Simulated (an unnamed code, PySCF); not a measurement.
**Question.** Name substances whose values fall in all of these windows: mean static polarisability 52 to 82 bohr³ (PBE/def2-TZVPD, PySCF); atomisation energy De 280 to 390 kJ/mol (CCSD(T)/CBS(def2-TZVPPD,def2-QZVPPD), the unnamed code).

**Answer.** This is not unique; one that fits is 

```csv
substance,mean static polarisability,atomisation energy De,conditions
"ClMg (SMILES [Mg][Cl], multiplicity 2)",66.5 bohr³,329.0 kJ/mol,"gas phase, geometry B3LYP-D3(BJ)/def2-TZVPD; geometry B3LYP-D3(BJ)/def2-TZVP (unnamed code). Frozen core, no spin-orbit coupling"
```

Stability and synthesis are not judged here.
